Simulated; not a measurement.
BaIF:
Space group P4/nmm, origin choice 1 (No. 129); a = b = 4.638 Å, c = 8.465 Å, α = β = γ = 90.00°

```
atom  site  symmetry       x       y       z
----  ----  --------  ------  ------  ------
Ba      2c       4mm  0.5000  0.0000  0.1653
I       2c       4mm  0.0000  0.5000  0.3437
F       2a      -4m2  0.0000  0.0000  0.0000
```

Relaxed at zero pressure with DFT-PBE with PAW potentials.

Task: The volume is raised by 6 % and shape and atoms relax at that volume. What pressure results, and how do the axes share the change?

Result: -0.2 GPa; a -1.3 %, b -1.3 %, c 8.7 %; the energy rises by 1 meV/atom.

Task: The gap sampled on the k-mesh is 4.06 eV before. And after?

Result: 4.19 eV.

Task: Give the new structure.

Result: 
Space group P4/nmm, origin choice 1 (No. 129); a = 4.5797 Å, b = 4.5797 Å, c = 9.2017 Å, α = 90.00°, β = 90.00°, γ = 90.00°

```json
[
 {"atom": "Ba", "site": "2c", "symmetry": "4mm", "x": "0.5000", "y": "0.0000", "z": "0.1552"},
 {"atom": "I", "site": "2c", "symmetry": "4mm", "x": "0.0000", "y": "0.5000", "z": "0.3282"},
 {"atom": "F", "site": "2a", "symmetry": "-4m2", "x": "0.0000", "y": "0.0000", "z": "0.0000"}
]
```

The phase is kept; no other phase was compared at this pressure.

The starting cell's axis ratio, c/a = 1.83 before the volume was raised, departs by over 6 % from that of the usual cell of this phase: another minimum, or an error of the functional. The cell was relaxed with PBE under the symmetry of its start; whether a distortion lowers the energy is not shown. Scalar-relativistic: spin–orbit coupling is off unless named, which matters more the heavier the elements.

Potentials: the later of the program's two PAW sets.
